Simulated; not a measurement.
InP (zinc blende, F-43m) at seven volumes, the unnamed program at the LDA level (PAW), scaled uniformly. One row is withheld.

```
V (Å³/atom)  P (GPa)  gap on the k-mesh (eV)
-----------  -------  ----------------------
22.499          8.36                    1.08
23.240          5.09                    0.91
23.982          2.34                    0.74
24.724          0.01                    0.58
25.465         -1.96                    0.42
26.207             ?                       ?
26.949         -5.02                    0.11
```

Q: Fit the shown pressures and predict the withheld one.

A: Third-order Birch–Murnaghan: P = (3/2)B₀(x^(7/2) − x^(5/2))[1 + (3/4)(B′ − 4)(x − 1)] with x = (V₀/V)^(2/3). Least squares on the six rows gives V₀ = 24.727 Å³/atom, B₀ = 71.14 GPa, B′ = 4.62. At V = 26.207, x = 0.9620 and P = -3.62 GPa. The run itself gave -3.62 GPa.

Q: Do the same for the gap.

A: A parabola in y = ln(V/V₀) gives E_g = 0.58 + (-5.4)y + (-1)y² eV; at y = 0.0581 that is 0.26 eV. The run gave 0.26 eV.

Symmetry was held in the LDA relaxation. Scalar-relativistic: spin–orbit coupling is off unless named, which matters more the heavier the elements.

Potentials: the earlier of the program's two PAW sets. The files were generated under PBE; for other functionals the program regenerates the frozen cores, and for LDA and PBEsol the local potential too.
